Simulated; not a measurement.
An input:

Input:
```yaml
crystal:
  lattice:
    - [0.0, 3.8942638852, 3.8942638852]
    - [3.8942638852, 0.0, 3.8942638852]
    - [3.8942638852, 3.8942638852, 0.0]
  atoms:
    - { symbol: Si, position: [0.625, 0.625, 0.125] }
    - { symbol: Si, position: [0.625, 0.125, 0.625] }
    - { symbol: Si, position: [0.625, 0.625, 0.625] }
    - { symbol: Si, position: [0.125, 0.625, 0.625] }
    - { symbol: Si, position: [0.25, 0.25, 0.25] }
    - { symbol: Si, position: [0.0, 0.0, 0.0] }
    - { symbol: N, position: [0.8675406798, 0.8675406798, 0.8675406798] }
    - { symbol: N, position: [0.8526220394, 0.3824593202, 0.3824593202] }
    - { symbol: N, position: [0.8675406798, 0.8675406798, 0.3973779606] }
    - { symbol: N, position: [0.3824593202, 0.8526220394, 0.3824593202] }
    - { symbol: N, position: [0.3973779606, 0.8675406798, 0.8675406798] }
    - { symbol: N, position: [0.3824593202, 0.3824593202, 0.3824593202] }
    - { symbol: N, position: [0.8675406798, 0.3973779606, 0.8675406798] }
    - { symbol: N, position: [0.3824593202, 0.3824593202, 0.8526220394] }
kpoints:
  mp_grid: { grid: [6, 6, 6] }
  band_path:
    path:
      - [[0.0, 0.0, 0.0], [0.5, 0.0, 0.5], [0.625, 0.25, 0.625]]  # Γ-X-U
      - [[0.375, 0.375, 0.75], [0.0, 0.0, 0.0], [0.5, 0.5, 0.5], [0.5, 0.25, 0.75], [0.5, 0.0, 0.5]]  # K-Γ-L-W-X
      - [VBM, CBM]
    npoints: 10
basis: { xc_grid: 2 }
hamiltonian:
  xc: pbe
  pseudopotentials: { paw: { folder: ./paw }, kind: paw }
scf:
  n_extra_bands: 28
  convergence: { dr2_threshold: 0.0000000001 }
  occupations: { method: fixed }
checkpoint: { write: static.run }
output:
  forces: true
  stress: true
  eigenvalues: true
  cutoff_correction: 700 eV
  dos:
    e_range: [-15.0, 12.0]
    de: 0.05
    nscf_kmesh: { grid: [9, 9, 9] }
    projected: { site_lists: { cell: [N, Si] } }
```

Task: How many symmetry operations and irreducible k-points will the run report?

Result: 48 operations, 16 of 216 k-points.

Task: With a cutoff of 420 eV, how many plane waves at Γ?

Result: 2277.

It took about 70 core-seconds (a rough figure) on shared server cores.

Space group Fd-3m. The cell was relaxed with PBE under the symmetry of its start.

Potentials: the earlier of the program's two PAW sets.

The program is a plane-wave DFT code.
